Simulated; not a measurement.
Here is the system:

CdTe:
```xyz
4
Lattice="4.6750 0.0000 0.0000 -2.3375 4.0486 0.0000 0.0000 0.0000 7.6649" Properties=species:S:1:pos:R:3 pbc="T T T"
Cd     2.3375     1.3495     3.8342
Cd     0.0000     2.6991     0.0017
Te     0.0000     2.6991     2.8726
Te     2.3375     1.3495     6.7051
```

This is the PBE-relaxed structure. Tensor components refer to the Cartesian frame of this cell.

Question: All from the unnamed program at the PBE level (PAW), unless another level is named. Predict the hole effective mass, band 1 of 2 at the edge.

Answer: 1.3 along x, 1.3 along z (mₑ).

Question: Next, the electron effective mass?

Answer: 0.054, 0.058, 0.058 mₑ (principal values).

Question: Next, the valence-band maximum?

Answer: at Γ.

Question: What about the weight of the valence-edge state by species (Voronoi cells)?

Answer: Te 82 %, Cd 18 %.

Question: Next, the weight of the conduction-edge state by species (Voronoi cells)?

Answer: Cd 67 %, Te 33 %.

Space group P6_3mc (wurtzite). The workflow started from a Materials Project entry (that database holds measured and hypothetical structures alike); the Crystallography Open Database copy checked does not list it. It is not the phase usual at ambient conditions (space group No. 216). Symmetry was held in the PBE relaxation; its stability against distortions is not shown here. Spin–orbit coupling is left out wherever it is not named.

Potentials: the later of the program's two PAW sets.

Edges and masses are those of Kohn–Sham bands, whose gap is no quasiparticle gap.
